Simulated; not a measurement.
Unnamed-code input:

Unnamed-code input:
```yaml
crystal:
  lattice:
    - [3.2954088565, 0.0, 0.0]
    - [0.0, 3.2954088565, 0.0]
    - [0.0, 0.0, 3.3242807712]
  atoms:
    - { symbol: In, position: [0.5, 0.5, 0.5] }
    - { symbol: Pd, position: [0.0, 0.0, 0.0] }
kpoints:
  mp_grid: { grid: [12, 12, 12] }
basis: { xc_grid: 2 }
hamiltonian:
  xc: pbe
  pseudopotentials: { paw: { folder: ./paw }, kind: paw }
scf:
  occupations: { method: gaussian, width: 0.1 }
relax:
  f_tol: 0.01
  max_steps: 60
  cell: { stress_tol: 0.015 }
output: { eigenvalues: true }
```

Output (shortened):

```
Relaxation: its limit of steps is 60 (relax.max_steps)
Pseudopotentials: kind: paw
Pseudopotential: In, paw, valence charge 13
Pseudopotential: Pd, paw, valence charge 18
Functional definition: PBE
Crystal: 2 atoms, lattice volume = 36.101 Å³
Basis set: ecut = 420 eV, 739 PW (Γ), exchange–correlation on 48×48×48 points (8 copies of the dense FFT grid, shifted against one another)
Bands: 20, of which v1, the nominal top of the filled ones, is band 16 counted from 1 (15 counted from 0)
Symmetry: 16 space group operations
Space group: P4/mmm (ITA 123), of the structure as read, at distance tolerance 3.3e-5 Å
k-points: 196 of 1728
Initial density: superposition of atomic densities (chi_scale 0.1, normalization cell, long waves kept (reshape's long-wave potential 0.00 eV rms))
Initial wavefunctions: pseudopotential atomic-orbital guess
Eigensolver: davidson
Functional: x = pbe(κ = 0.804, μ = 0.2195149727645171), c = pbe(β = 0.06672455060314922)
all-band conjugate gradients solve this SCF's bands
SCF 1 converged in 9 iterations: F = -12571.796374 eV  dr2 = 2.74e-9
relax step   1: F+E_penalty+E_count = -12571.79637426 eV  Δ(F+E_penalty+E_count) = +0.000e0 eV  max|allowed force component| = 0.0 eV/Å  Δτ_max = 0.0000 Å  P = +0.013 GPa  Ω = 36.101 Å³  (9 SCF iters, dr2 threshold 1.00e-7 eV, accepted)
density extrapolation: transplant  |δρ|_rms = 5.159e-2 e/Å³  SAD shift = 7.097e-3 e/Å³
Crystal: 2 atoms, lattice volume = 36.111 Å³
Initial density: handed on by an earlier stage of this run
Initial wavefunctions: those handed on with the density
SCF 2 converged in 6 iterations: F = -12571.796589 eV  dr2 = 1.82e-12
relax step   2: F+E_penalty+E_count = -12571.79658862 eV  Δ(F+E_penalty+E_count) = -2.144e-4 eV  max|allowed force component| = 0.0 eV/Å  Δτ_max = 0.0000 Å  P = -0.019 GPa  Ω = 36.111 Å³  energy of the carried Pulay correction = -3.020e-6 eV  (6 SCF iters, …
density extrapolation: transplant  |δρ|_rms = 5.157e-2 e/Å³  SAD shift = 3.354e-3 e/Å³
Crystal: 2 atoms, lattice volume = 36.090 Å³
SCF 3 converged in 6 iterations: F = -12571.796616 eV  dr2 = 1.87e-12
relax step   3: F+E_penalty+E_count = -12571.79661607 eV  Δ(F+E_penalty+E_count) = -2.745e-5 eV  max|allowed force component| = 0.0 eV/Å  Δτ_max = 0.0000 Å  P = +0.045 GPa  Ω = 36.090 Å³  energy of the carried Pulay correction = +3.218e-6 eV  (6 SCF iters, …
density extrapolation: transplant  |δρ|_rms = 5.160e-2 e/Å³  SAD shift = 5.603e-4 e/Å³
Crystal: 2 atoms, lattice volume = 36.105 Å³
SCF 4 converged in 6 iterations: F = -12571.796614 eV  dr2 = 2.90e-13
relax step   4: F+E_penalty+E_count = -12571.79661389 eV  Δ(F+E_penalty+E_count) = +2.177e-6 eV  max|allowed force component| = 0.0 eV/Å  Δτ_max = 0.0000 Å  P = +0.001 GPa  Ω = 36.105 Å³  energy of the carried Pulay correction = -1.076e-6 eV  (6 SCF iters, …
Crystal: 2 atoms, lattice volume = 36.105 Å³
Initial wavefunctions: pseudopotential atomic-orbital guess (no wavefunctions were taken with the density)
SCF 5 converged in 8 iterations: F = -12571.796612 eV  dr2 = 1.73e-18
relax step   5: F+E_penalty+E_count = -12571.79661234 eV  Δ(F+E_penalty+E_count) = +1.548e-6 eV  max|allowed force component| = 0.0 eV/Å  Δτ_max = 0.0000 Å  P = +0.000 GPa  Ω = 36.105 Å³  stress off target by 1.54e-3 GPa  SCF on the basis re-selected at this …
SCF converged after 8 iterations
Stability not checked: this state was not tested for a lower state beside it, because too few of the mixer's solves of this state at the end of the SCF gave a …
Free energy (F): -12571.796612 eV
Harris-Foulkes:  -12571.796612 eV  (|F-HF|=0.00e0)
Internal energy: -12571.792873 eV  (E = F + TS)
E sigma→0 (E₀):  -12571.794743 eV
Entropy (-TS):   -0.003739 eV (-1.870 meV/atom)
Fermi energy:    16.095223 eV
--- Per-component energies (eV) ---
  E_band       = -162.239139
  E_kinetic    = 669.788281
  E_local      = -2984.421807  (includes V_loc(G=0)·N_el)
  E_nonlocal   = 698.448843
  E_hartree    = 1213.072607
  E_xc         = -281.665654
  E_vxc        = -265.014822  (∫ρ·V_xc dr)
  E_paw        = -8022.357270  (= ΣΔE_a)
  E_vpaw       = -707.185250  (= ΣTr[D̂ρ^β])
  E_aug_tail   = 0.000401  (compensation charges beyond the density's cutoff)
  E_ewald      = -3864.658274
  E_smearing   = -0.003739  (= −TS)
  E_closure    =  0.000000  (closes the sum)
  Σ components = -12571.796612   (vs F -12571.796612, Δ=0.00e0)
--- Forces (eV/Å), atoms counted from 1 ---
  atom   1  In     0.00000000     0.00000000     0.00000000
  atom   2  Pd     0.00000000     0.00000000     0.00000000
  max |Σ_I F_I| component: 0.0 eV/Å
--- Stress (GPa, compression-positive) ---
       -0.000049       0.000000       0.000000
        0.000000      -0.000049       0.000000
        0.000000       0.000000       0.001537
  P = ⅓ Tr σ = 0.0005 GPa (0.005 kbar)
  The stress holds the Pulay correction. Without it, at fixed plane waves, as pw.x and ABINIT print it: P = -0.0462 GPa
  The stress includes an estimate of the error left by incomplete SCF convergence (largest component  0.0000 GPa; it does not cover the PAW one-centre terms).
--- Band table (eV; the first three rows and the last of 196) ---
  k-point 0: bands = ["-68.3571", "-34.0990", "-34.0990", "-34.0990", "1.2002", "1.2002", "1.5747", "1.5747", "1.5747", "6.2758", "12.4100", "12.4100", "13.8778", "13.8779", "13.8779", "20.2596", "20.2596", "20.2606", "25.1344", "26.4515"]
  k-point 1: bands = ["-68.3570", "-34.1009", "-34.0989", "-34.0989", "1.2036", "1.2220", "1.5681", "1.5681", "1.5766", "6.3833", "12.4121", "12.4283", "13.7998", "13.7998", "13.8736", "19.4866", "20.4718", "20.4718", "25.4761", "26.4180"]
  k-point 2: bands = ["-68.3567", "-34.1060", "-34.0986", "-34.0986", "1.2129", "1.2814", "1.5500", "1.5500", "1.5818", "6.7049", "12.4177", "12.4507", "13.6019", "13.6019", "13.8621", "17.9881", "21.0715", "21.0715", "25.6864", "26.3218"]
  k-point 195: bands = ["-68.3533", "-34.1220", "-34.1220", "-34.1220", "1.3263", "1.3263", "1.3263", "1.7689", "1.7689", "11.4066", "11.4066", "11.4066", "14.4662", "14.4664", "15.8894", "19.8415", "19.8415", "19.8415", "20.3594", "20.3599"]
  band table: 20 of 20 bands, residual norms ≤ 1.0e-3 eV
--- Relaxed structure (4 steps of the walk, 4 accepted, 1 SCFs on fresh bases) ---
  F+E_penalty+E_count = -12571.79661234 eV   max|allowed force component| = 0.0 eV/Å   (the final SCF, on the basis selected at the relaxed cell)
to start a new deck from the relaxed geometry:
  cell:  # Å, volume = 36.1045 Å³
    - [3.305163506057835, 0.0, 0.0]
    - [0.0, 3.305163506057835, 0.0]
    - [0.0, 0.0, 3.305033566922949]
  atoms:
    - { symbol: In, position: [0.5, 0.5, 0.4999999999999999] }
    - { symbol: Pd, position: [0.0, 0.0, 0.0] }
```

Cost: very roughly 28 core-seconds on shared cores.

The relaxed cell is cubic to within the relaxation's tolerance: space group Pm-3m (CsCl type). The tetragonal symmetry of the start (P4/mmm) was held in the PBE relaxation. No spin polarisation was allowed. Scalar-relativistic: spin–orbit coupling is off unless named, which matters more the heavier the elements.

Potentials: the earlier of the program's two PAW sets.

The unnamed code is a plane-wave DFT program.
